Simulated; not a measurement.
# Which starts lead to the lowest Hf₂ZrC₃ cell?

These are results of DFT PBE, scalar-relativistic, plane waves, PAW, not measurements. Each cell gets a short relaxation within its symmetry: 420 eV, a coarse mesh through Γ, smearing of 0.2 eV, at most 16 steps to 0.08 eV/Å and 0.8 GPa. No spin polarisation. Energies are free energies per atom, good to about 0.1 eV/atom between metallic cells, end volumes are rough, and groups of ends are read at 0.1 Å.

The candidates are structure types from databases with the species swapped, cells proposed by chemical analogy and random cells on Wyckoff sites, with guessed sizes.

| # | made from | sites | V start (Å³/atom) |
| --- | --- | --- | --- |
| 1 | random sites (Cmmm) | Zr 2d; Hf 4f; C 4e, 2a | 17.0 |
| 2 | random sites (I4/mmm) | Zr 2a; Hf 4e; C 4d, 2b | 17.8 |
| 3 | random sites (C2/m) | Zr 2d; Hf 4f; C 4i, 2c | 18.2 |
| 4 | random sites (Cmm2) | Zr 2a; Hf 4e; C 4c, 2b | 18.3 |
| 5 | AlSi3W2 cell (P4mm) | Zr 1b; Hf 1a, 1b; C 1a, 1a, 1b | 13.6 |
| 6 | random sites (Cmm2) | Zr 2b; Hf 4d; C 4c, 2a | 15.2 |
| 7 | proposed by analogy (P-3m1) | Zr 1a; Hf 2d; C 2d, 1b | 13.5 |
| 8 | random sites (P3m1) | Zr 1a; Hf 1a, 1b; C 3d | 18.1 |
| 9 | random sites (P-6m2) | Zr 1a; Hf 2h; C 3k | 16.4 |
| 10 | proposed by analogy (P-3m1) | Zr 2d; Hf 2c, 2d; C 2d, 2d, 1b, 1a | 13.5 |
| 11 | random sites (Cmmm) | Zr 2a; Hf 4e; C 4k, 2c | 17.2 |
| 12 | random sites (Pmmm) | Zr 1e; Hf 2s; C 2m, 1g | 16.0 |
| 13 | Sc2AlCo3 cell (R-3m) | Zr 3a; Hf 6c; C 9d | 16.1 |
| 14 | Ho2Si3Pd cell (Pmm2) | Zr 1c; Hf 1a, 1b; C 1d, 1d, 1c | 16.7 |
| 15 | proposed by analogy (C2/m) | Zr 4g; Hf 2b, 2c, 4h; C 4i, 8j | 13.5 |
| 16 | random sites (P4/mmm) | Zr 1a; Hf 2h; C 2f, 1b | 17.6 |
| 17 | Zr2As3S cell (P4mm) | Zr 1a; Hf 1b, 1a; C 2c, 1b | 14.0 |
| 18 | random sites (F222) | Zr 4b; Hf 8f; C 8h, 4d | 17.6 |
| 19 | random sites (I4/mmm) | Zr 2b; Hf 4c; C 4e, 2a | 17.3 |
| 20 | random sites (P4/mmm) | Zr 1c; Hf 2e; C 1a, 2h | 18.2 |
| 21 | Y2Ga3Ni cell (P3m1) | Zr 1a; Hf 1b, 1b; C 1c, 1c, 1a | 16.7 |
| 22 | random sites (P4/mmm) | Zr 1b; Hf 1c, 1d; C 2e, 1a | 15.3 |
| 23 | proposed by analogy (I4/mmm) | Zr 2a; Hf 4e; C 4e, 2b | 13.5 |
| 24 | random sites (Amm2) | Zr 2a; Hf 4e; C 2a, 4c | 15.1 |
| 25 | proposed by analogy (Immm) | Zr 2a; Hf 4i; C 4j, 2d | 13.5 |
| 26 | NaPr2Se3 cell (Immm) | Zr 2a; Hf 4i; C 2d, 4j | 15.6 |
| 27 | Dy2Ga3Ni cell (P3m1) | Zr 1a; Hf 1c, 1c; C 1b, 1b, 1a | 16.1 |
| 28 | In3SbTe2 cell (Immm) | Zr 2d; Hf 4j; C 2a, 4i | 16.3 |
| 29 | ZrTi3As2 cell (I4mm) | Zr 2a; Hf 2a, 2a; C 4b, 2a | 14.9 |

Q: Rank the ends, and say which starts fall together.

A: The lowest end has space group C2/m (No. 12) and 12.7 Å³/atom; only candidate 15 reaches it. The lowest start before relaxing, candidate 15, is that one. 4 other ends lie within 0.1 eV/atom of it, so the top isn't resolved yet.

| # | E start (eV/atom) | E end (eV/atom) | end group | V end (Å³/atom) | finished | same end as |
| --- | --- | --- | --- | --- | --- | --- |
| 15 | 0.03 | 0.00 | C2/m | 12.7 | yes | - |
| 23 | 0.03 | 0.00 | I4/mmm | 12.7 | yes | - |
| 7 | 0.04 | 0.00 | P-3m1 | 12.7 | yes | - |
| 25 | 0.03 | 0.00 | Immm | 12.7 | yes | - |
| 26 | 0.34 | 0.00 | Immm | 12.7 | yes | 25 |
| 10 | 0.04 | 0.00 | P-3m1 | 12.7 | yes | - |
| 28 | 0.51 | 0.01 | Immm | 12.7 | yes | 25 |
| 5 | 2.12 | 0.38 | P4mm | 15.7 | yes | - |
| 4 | 2.80 | 0.73 | Cmmm | 13.5 | yes | - |
| 14 | 2.26 | 0.78 | Pmm2 | 13.6 | yes | - |
| 21 | 2.61 | 0.92 | P3m1 | 13.0 | yes | - |
| 27 | 2.59 | 0.92 | P3m1 | 13.1 | yes | 21 |
| 2 | 2.59 | 1.03 | I4/mmm | 15.5 | yes | - |
| 13 | 2.21 | 1.08 | R-3m | 15.6 | yes | - |
| 24 | 1.83 | 1.16 | Amm2 | 13.4 | yes | - |
| 29 | 2.58 | 1.23 | I4mm | 15.9 | stopped early | - |
| 17 | 2.67 | 1.35 | P4mm | 16.4 | yes | - |
| 18 | 5.01 | 1.62 | F222 | 16.5 | yes | - |
| 16 | 3.29 | 1.63 | P4/mmm | 15.5 | yes | - |
| 9 | 3.64 | 1.76 | P-6m2 | 17.8 | yes | - |
| 6 | 3.86 | 1.76 | Cmm2 | 16.3 | yes | - |
| 8 | 5.64 | 1.76 | P3m1 | 17.5 | yes | - |
| 12 | 4.88 | 1.79 | Pmmm | 17.1 | yes | - |
| 20 | 2.42 | 1.81 | P4/mmm | 16.8 | yes | - |
| 3 | 4.89 | 1.87 | C2/m | 15.4 | stopped early | - |
| 19 | 3.79 | 1.99 | I4/mmm | 16.7 | yes | - |
| 22 | 2.20 | 2.04 | P4/mmm | 17.5 | yes | - |
| 1 | 3.45 | 3.09 | Cmmm | 22.0 | yes | - |
| 11 | 5.47 | 3.49 | Cmmm | 24.9 | yes | - |

Energies count from the lowest end; groups are read at 0.1 Å. Cells stopped early, at the step cap or the time limit, are upper bounds. Ends are matched loosely, so a merged end can be a slightly distorted copy, and ends listed apart can be strained forms of one structure.

These runs have no spin–orbit coupling, which can matter for Hf. The runs shown took about 51 CPU minutes on Arm Neoverse V1, a shared host. Some types were kept out of the candidates beforehand, so the set may lack a known form.
